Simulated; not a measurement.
TiPbO3:
```yaml
crystal:
  lattice:
    - [3.85877, 0.00000, 0.00000]
    - [0.00000, 3.85877, 0.00000]
    - [0.00000, 0.00000, 4.26962]
  atoms:
    - { symbol: Ti, position: [0.50000, 0.50000, 0.58316] }
    - { symbol: Pb, position: [0.00000, 0.00000, 0.12350] }
    - { symbol: O, position: [0.00000, 0.50000, 0.49396] }
    - { symbol: O, position: [0.50000, 0.00000, 0.49396] }
    - { symbol: O, position: [0.50000, 0.50000, 0.99563] }
```

Cartesian axes are those of the cell as given.

**Question.** Give the high-frequency dielectric tensor and the Born effective charge tensors of the independent atoms from DFPT, plane-wave PAW PBEsol.

**Answer.** 
ε∞:
```
7.16  0.00  0.00
0.00  7.16  0.00
0.00  0.00  6.61
```
Z* of atom 1 (Ti), rows: field, columns: displacement, in e:
```
5.98  0.00  0.00
0.00  5.98  0.00
0.00  0.00  5.07
```
Z* of atom 2 (Pb), rows: field, columns: displacement, in e:
```
3.72  0.00  0.00
0.00  3.72  0.00
0.00  0.00  3.40
```
Z* of atom 3 (O), rows: field, columns: displacement, in e:
```
-5.01   0.00   0.00
 0.00  -2.63   0.00
 0.00   0.00  -2.09
```
Z* of atom 5 (O), rows: field, columns: displacement, in e:
```
-2.06   0.00   0.00
 0.00  -2.06   0.00
 0.00   0.00  -4.28
```

Space group P4mm. The PBEsol relaxation kept the symmetry of its start. The run is not spin-polarised. Spin–orbit coupling is left out wherever it is not named.

Potentials: the earlier of the program's two PAW sets. The files were generated under PBE; for other functionals the program regenerates the frozen cores, and for LDA and PBEsol the local potential too.
